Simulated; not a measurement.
LiTaO3:
```cif
data_Li6O18Ta6
_chemical_formula_sum 'Li6 Ta6 O18'
_space_group_name_H-M_alt 'R3c :H'
_space_group_IT_number 161
_space_group_name_Hall 'R 3 -2"c'
_cell_length_a 5.13575
_cell_length_b 5.13575
_cell_length_c 13.79573
_cell_angle_alpha 90.000
_cell_angle_beta 90.000
_cell_angle_gamma 120.000
loop_
_atom_site_label
_atom_site_type_symbol
_atom_site_symmetry_multiplicity
_atom_site_Wyckoff_symbol
_atom_site_fract_x
_atom_site_fract_y
_atom_site_fract_z
_atom_site_occupancy
Li1 Li 6 a 0.00000 0.00000 0.21735 1
Ta1 Ta 6 a 0.00000 0.00000 0.00047 1
O1 O 18 b 0.01030 0.38050 0.26466 1
```
(The calculation used a cell of 10 atoms; values per cell refer to that cell.)

Relaxed at zero pressure with plane-wave PAW r²SCAN.

The volume is raised by 9 % and shape and atoms relax at that volume. What pressure results, and how do the axes share the change?

-8.5 GPa; a 3.4 %, b 3.4 %, c 2.0 %; the energy rises by 29 meV/atom.

The gap sampled on the k-mesh is 4.36 eV before. And after?

4.18 eV.

Give the new structure.


Space group R3c, hexagonal axes (No. 161); a = b = 5.3101 Å, c = 14.0660 Å, α = β = 90.00°, γ = 120.00°

| atom | site | symmetry | x | y | z |
|---|---|---|---|---|---|
| Li | 6a | 3. | 0.0000 | 0.0000 | 0.2141 |
| Ta | 6a | 3. | 0.0000 | 0.0000 | 0.4999 |
| O | 18b | 1 | 0.0080 | 0.4008 | 0.2659 |

The phase is kept; no other phase was compared at this pressure.

Symmetry was held in the r²SCAN relaxation; of distortions, only those at the zone centre were tested, and only for the zero-pressure structure. The run is not spin-polarised. Scalar-relativistic: spin–orbit coupling is off unless named, which matters more the heavier the elements.

Potentials: the earlier of the program's two PAW sets. The files were generated under PBE; for other functionals the program regenerates the frozen cores, and for LDA and PBEsol the local potential too.
